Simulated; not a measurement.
Re (Fm-3m), DFT, PBE, all-electron LAPW, scalar-relativistic.

Command: `dft run input.yaml --threads 1 --pin off --max-ram 3072MiB --backend cpu --events-out ev --progress --plain --runs-dir out`

```yaml
crystal:
  lattice:
    - [0.0, 1.975, 1.975]
    - [1.975, 0.0, 1.975]
    - [1.975, 1.975, 0.0]
  atoms:
    - { symbol: Re, position: [0.0, 0.0, 0.0], spin: 2.0 }
magnetization:
  spin_polarized: true
  initial_magnetization: 2.0
  spin_locking: { lock_magnetization: hard }
kpoints:
  mp_grid: { grid: [17, 17, 17] }
scf:
  occupations: { method: fermi_dirac, width: 0.1 }
  max_iter: 75
  n_extra_bands: 1
  lower_state_search: "off"
hamiltonian:
  xc: pbe
  pseudopotentials: { kind: all_electron, lapw: { basis_error: 0.001 } }
output:
  forces: true
  stress: true
  eigenvalues: false
```

Task: How does this run end?

Result: The run converged. 
```
Warning: the band count 22 (scf.n_extra_bands) hosts the net moment |M| = 2.0000 μB (N_el = 39) but caps the reachable moment at 2·n_bands − N_el = 5.0000 μB, below the 25 bands that the automatic rule leaves for it — a moment growing past the seed, or the majority channel's smearing tail, pins there with fewer empty majority states than that count leaves; raise or omit scf.n_extra_bands unless the cap is intended
settings of this run that can trade accuracy for cost: output.eigenvalues: false. Do not mix this run's numbers with those of runs without the same settings; the input reference describes each key
LAPW: plane waves up to 8.373 Å⁻¹, error target 1.0e-3 eV per atom; small_component_spin mean_spin; Re in spheres of 1.397 Å, 39 of its electrons in bands, Dirac shells [] (how accurate: hamiltonian.pseudopotentials.lapw.basis_error, Limitations)
scf.n_extra_bands = 1 over 21 filled bands (N_el = 39.0): the run solves 22 bands
Engine: dft
Pseudopotentials: kind: all_electron
Pseudopotential: Re, LAPW, valence charge 39, lapw/all_electron/scalar/gaussian/Re, Koelling and Harmon's equation, gaussian nucleus
Functional definition: PBE
  parameter kappa = 0.804
  parameter beta = 0.06672455060314922
  exchange = pbe_x(kappa = kappa, mu = beta*pi^2/3)
  correlation = pbe_c(beta = beta)
Crystal: 1 atoms, lattice volume = 15.407 Å³
Basis set: ecut = 267.10787835929426 eV, 169 PW (Γ), exchange–correlation at level 2
Bands: 22, of which v1, the nominal top of the filled ones, is band 20 counted from 1 (19 counted from 0)
Symmetry: 48 space group operations
Space group: Fm-3m (ITA 225), of the structure as read, at distance tolerance 2.5e-5 Å
Magnetic group: BNS 225.116 (UNI 1618), of the structure as read, at distance tolerance 2.5e-5 Å
k-points: 165 of 4913
Non-local potential: Re, projectors of the file, none
Initial density: superposition of atomic densities (chi_scale 0.1, normalization cell)
Starting moments: Σ|m| = 2 μB on 1 of 1 site
Initial wavefunctions: plane waves of lowest kinetic energy (no species holds an atomic orbital)
Functional: x = pbe(κ = 0.804, μ = 0.2195149727645171), c = pbe(β = 0.06672455060314922)
iter 1 solved again at ethr=8.60e-5 eV; its pass at ethr=1.00e-1 eV (dr2=3.35e-2 eV) is discarded
SCF iter   1: F=—  HF=-454151.454578 eV  |F-HF|=—  |Δ(HF+E_count)|=         —  Δρ=1.30e-2 (↑9.51e-3 ↓1.30e-2)  dr2=3.40e-2  dr2_m=2.14e-3  M=2.000 μB ∫|m|=2.003 μB  β_m=0.30  ethr=8.60e-5  ⟨swp⟩=3.0  Hψ=46845  notcnv=0
preconditioner: auto → Kerker (q_TF=auto, 3.185 Å⁻¹)  [metal: Δε(μ)=0.014 eV  Ē_g=33.340 eV  σ=0.100 eV  W_gap=0.04  n_scr=14 (ndim 8)  ℏωp=49.2 eV  f_vac=0.000  D(μ)=0.89/eV (n_scr^D=14)]
spin=Collinear: Kerker preconditioning applied to the charge; magnetization (m = ρ↑ − ρ↓) channel mixes plain (no charge-response kernel on spin).
SCF iter   2: F=—  HF=-454151.386524 eV  |F-HF|=—  |Δ(HF+E_count)|=   6.81e-2  Δρ=9.29e-3 (↑5.98e-3 ↓9.29e-3)  dr2=1.70e-2  dr2_m=1.27e-3  M=2.000 μB ∫|m|=2.003 μB  β_m=0.43  ethr=8.60e-5  ⟨swp⟩=2.0  Hψ=22463  notcnv=0
SCF iter   3: F=—  HF=-454151.378489 eV  |F-HF|=—  |Δ(HF+E_count)|=   8.03e-3  Δρ=4.75e-3 (↑2.61e-3 ↓4.75e-3)  dr2=5.08e-3  dr2_m=3.53e-4  M=2.000 μB ∫|m|=2.003 μB  β_m=0.51  ethr=4.37e-5  ⟨swp⟩=2.5  Hψ=22731  notcnv=0
SCF iter   4: F=—  HF=-454151.381703 eV  |F-HF|=—  |Δ(HF+E_count)|=         —  Δρ=2.40e-3 (↑1.41e-3 ↓2.40e-3)  dr2=1.69e-3  dr2_m=6.87e-5  M=2.000 μB ∫|m|=2.004 μB  β_m=0.71  ethr=1.30e-5  ⟨swp⟩=2.5  Hψ=22634  notcnv=0
the basis was enlarged: its passes take 863.2 KiB over the memory plan, 2 of 2 planned eigensolver slots
SCF iter   5: F=—  HF=-454151.382581 eV  |F-HF|=—  |Δ(HF+E_count)|=   8.78e-4  Δρ=5.45e-4 (↑5.45e-4 ↓5.40e-4)  dr2=1.73e-4  dr2_m=2.09e-7  M=2.000 μB ∫|m|=2.004 μB  β_m=0.85  ethr=4.34e-6  ⟨swp⟩=3.0  Hψ=23034  notcnv=0
iter 6 solved again at ethr=3.00e-8 eV; its pass at ethr=4.43e-7 eV (dr2=1.17e-5 eV) is discarded
SCF iter   6: F=—  HF=-454151.382609 eV  |F-HF|=—  |Δ(HF+E_count)|=   2.79e-5  Δρ=1.46e-4 (↑1.46e-4 ↓1.31e-4)  dr2=1.17e-5  dr2_m=1.66e-7  M=2.000 μB ∫|m|=2.004 μB  β_m=0.93  ethr=3.00e-8  ⟨swp⟩=2.0  Hψ=37985  notcnv=0
SCF iter   7: F=—  HF=-454151.382610 eV  |F-HF|=—  |Δ(HF+E_count)|=   9.72e-7  Δρ=3.34e-5 (↑3.32e-5 ↓3.34e-5)  dr2=6.71e-7  dr2_m=3.21e-9  M=2.000 μB ∫|m|=2.004 μB  β_m=0.96  ethr=3.00e-8  ⟨swp⟩=2.0  Hψ=22456  notcnv=0
SCF iter   8: F=-454151.382610 eV  HF=-454151.382610 eV  |F-HF|=1.17e-8  |Δ(HF+E_count)|=   6.88e-8  Δρ=9.45e-6 (↑8.73e-6 ↓9.45e-6)  dr2=5.12e-8  dr2_m=2.26e-10  M=2.000 μB ∫|m|=2.004 μB  ethr=1.72e-9  ⟨swp⟩=2.3  Hψ=22551  notcnv=0
SCF 1 converged in 8 iterations: F = -454151.382610 eV  dr2 = 5.12e-8
SCF converged after 8 iterations
Stability checked in part: among states of this total moment the steps that led to this state did not find it unstable. No probe was made; neither looks for a lower state of another moment (fixed_total_moment; see scf.lower_state_search)
Magnetization: 2.0000 μB (20.5000 up, 18.5000 down)
Absolute magnetization: 2.0036 μB (∫|ρ↑−ρ↓|)
Spin contamination: 0.0010 ħ² per cell (⟨S²⟩ above its minimum at these occupations)
Per-site moments (μB) at R_I (Å): [(1.8375929631788708, 1.396535872033418)]
Free energy (F): -454151.382610 eV
Harris-Foulkes:  -454151.382610 eV  (|F-HF|=1.17e-8)
Internal energy: -454151.351495 eV  (E = F + TS)
E sigma→0 (E₀):  -454151.367052 eV
Entropy (-TS):   -0.031115 eV (-31.115 meV/atom)
Fermi energy:    29.902566 (↑ 31.408248, ↓ 28.396884) eV
--- Per-component energies (eV) ---
  E_band       = -2288.456681
  E_kinetic    = 510342.623922
  E_xc         = -9045.691026
  E_electrostatic = -955448.284391  (all electrons and nuclei)
  E_smearing   = -0.031115  (= −TS)
  E_closure    = 0.000000  (closes the sum)
  E_atoms      = -454141.422780  (free atoms, spherical and without spin; not in F)
  Σ components = -454151.382610   (vs F -454151.382610, Δ=0.00e0)
  Basis errors (estimates in eV, not in F): energy 2.2e-4 per atom: plane waves 1.7e-4 (1.2e-4 summed), levels above the bands 2.9e-27, relativity 7.5e-8, radial functions 4.6e-5, core shells 6.7e-7; eigenvalues (radial functions only) 1.3e-6; not estimated: angular momenta, meshes, grids; target (lapw.basis_error) 1.0e-3; muffin-tin radii Re 1.397 Å
--- Forces (eV/Å), atoms counted from 1 ---
  atom   1  Re    -0.00000000     0.00000000     0.00000000
  max |Σ_I F_I| component: 8.22e-32 eV/Å
--- Stress (GPa, compression-positive) ---
       19.637169       0.000000       0.000000
        0.000000      19.637169       0.000000
        0.000000       0.000000      19.637169
  P = ⅓ Tr σ = 19.6372 GPa (196.372 kbar)
settings of this run that can trade accuracy for cost: output.eigenvalues: false. Do not mix this run's numbers with those of runs without the same settings; the input reference describes each key
```

Timing: the run behind this needed 39 s (wall time) on one thread of Arm Neoverse V1, with a peak memory of 0.48 GiB. The machine was shared, so the time is rough. The program was a development build.
